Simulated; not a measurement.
**What DFT gives for Al$_{2}$Pt**

```
Pt Al
1.0
     0.00000    2.92262    2.92262
     2.92262    0.00000    2.92262
     2.92262    2.92262    0.00000
Pt Al
1 2
Direct
  0.00000 0.00000 0.00000
  0.25000 0.25000 0.25000
  0.75000 0.75000 0.75000
```

Single point with r2SCAN, no spin polarisation. Cutoff 500 eV, PAW datasets, 10×10×10 Γ-centred k mesh, fermi-dirac filling (width 0.1 eV).

- At the Fermi level: It is a metal, with about 1.1 states/eV a cell as the mean within 0.25 eV of the Fermi level, mostly Al p (67 %) and Pt d (16 %).
- Charges: Bader charges in e: Al +2.01, Pt -4.02. In the mean Al gives up most and Pt takes most.
- Stress: The pressure is 4.6 GPa (compression positive), so with the atoms held at these fractions the cell would first expand.
- Formation energy: -0.96 eV an atom against the elements' usual phases (free molecules for gases, crystals otherwise, with no correction for O₂ or N₂), so it is bound against them; other compounds may still compete. Relaxing would lower it.

Origin: a known structure type with other elements, at an estimated volume, so it need not be a known compound.

The run behind this (3 atoms in its input) took 38 s of wall time on one thread (processor not recorded). The program was a development build.
